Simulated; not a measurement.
Values for one crystal, relaxed and computed with LDA (plane waves, PAW); other levels are named.

| Quantity | Value |
|---|---|
| Volume per atom | 11.12 Å³ |
| Electronic character | metallic (no gap) |
| Formation energy from the elements (no fitted shifts) | -1048 meV/atom |
| Mechanical stability | stable (all eigenvalues of C positive) |
| Hill bulk and shear moduli | 326 and 160 GPa |
| Bulk modulus (Birch–Murnaghan fit) | 313 GPa |
| Pressure derivative B′ | 4.2 |

Which of these materials gives this?
A) TaN, P6/mmm (Ta on 1a, Ta on 2d, N on 3f)
B) CuC6, P6/mmm (C on 6j, Cu on 1b)
C) MoN, rock salt
D) VN, rock salt

A, TaN, P6/mmm (Ta on 1a, Ta on 2d, N on 3f)

The workflow started from an entry of the Crystallography Open Database (COD), which files this formula under 5 space groups. It is not the phase usual at ambient conditions (space group No. 189). Symmetry was held in the LDA relaxation. At this level the phase is dynamically unstable (imaginary phonons). No spin polarisation was allowed. As this level gives no gap, shear constants depend on the k-mesh and smearing (Fermi–Dirac, 0.1 eV here). The references are the lowest solids computed at this level, not always the standard phases (solids in place of the gases). Scalar-relativistic: spin–orbit coupling is off unless named, which matters more the heavier the elements.

Potentials: the earlier of the program's two PAW sets. The files were generated under PBE; for other functionals the program regenerates the frozen cores, and for LDA and PBEsol the local potential too.
